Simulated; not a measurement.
GePt:
```
GePt
1.0
    5.77469     0.00000     0.00000
    0.00000     3.72014     0.00000
    0.00000     0.00000     6.11031
Pt Ge
4 4
Direct
  0.99726   0.25000   0.19323
  0.50274   0.75000   0.69323
  0.49726   0.25000   0.30677
  0.00274   0.75000   0.80677
  0.18658   0.25000   0.58754
  0.31342   0.75000   0.08754
  0.68658   0.25000   0.91246
  0.81342   0.75000   0.41246
```

Relaxed with r²SCAN.

Q: Decompose the optical modes at the zone centre into irreducible representations, and say which are infrared and Raman allowed.

A: Point group mmm: Γ_opt = 4Ag + 2Au + 2B1g + 3B1u + 4B2g + B2u + 2B3g + 3B3u. Infrared: B1u, B2u, B3u. Raman: Ag, B1g, B2g, B3g.

Q: Assign frequencies (DFPT, r²SCAN (plane waves, PAW)).

A: Au 38, B1g 71, B3g 72, Ag 75, B3u 76, Ag 106, B1u 114, B2g 123, B2g 128, B3u 141, B1u 143, Ag 155, Au 174, B2u 177, B3g 184, B1g 190, B2g 190, Ag 217, B1u 230, B3u 247, B2g 253 cm⁻¹.

Subscripts of B labels follow the axes of the standard setting.

Space group Pnma. The cell was relaxed with r²SCAN under the symmetry of its start. The run is not spin-polarised. As this level gives no gap, phonon frequencies hold no LO–TO term and depend on the k-mesh and smearing (Fermi–Dirac, 0.1 eV here). Scalar-relativistic: spin–orbit coupling is off unless named, which matters more the heavier the elements.

Potentials: the later of the program's two PAW sets.
